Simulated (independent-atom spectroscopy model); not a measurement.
Simulated: angle-resolved photoelectron peak ratio of a uniform film on a substrate, with effective attenuation lengths from TPP-2M inelastic mean free paths (nominal band gaps) corrected for elastic scattering by the single-scattering albedo, Dirac-Hartree-Slater cross sections, magic-angle geometry in the dipole approximation. Angles are from the surface normal. Film AlN (3.24 g/cm³) on GaN (6.15 g/cm³), photon energy 1253.6 eV, peaks Al 2s (film) and Ga 3p3/2 (substrate).

Attenuation lengths: 2.35 nm for the film peak in the film, 2.38 nm for the substrate peak in the film and 1.76 nm in the substrate.

Q: The model is R = R∞·[1 − exp(−d/(L_f cos θ))]/exp(−d/(L_s cos θ)), with L_f and L_s the lengths of the film and substrate peaks in the film, and R∞ = 0.5112 the ratio of the two bulk signals. How thick is the film?

```tsv
emission angle (°)	film/substrate ratio
0	29.7
10	31.7
20	38.8
30	56.3
40	105
45	163
50	291
```

A: d = 9.7 nm. At normal emission 1 − exp(−d/L_f) = 0.984 and exp(−d/L_s) = 0.0169, which gives R ≈ 29.7.
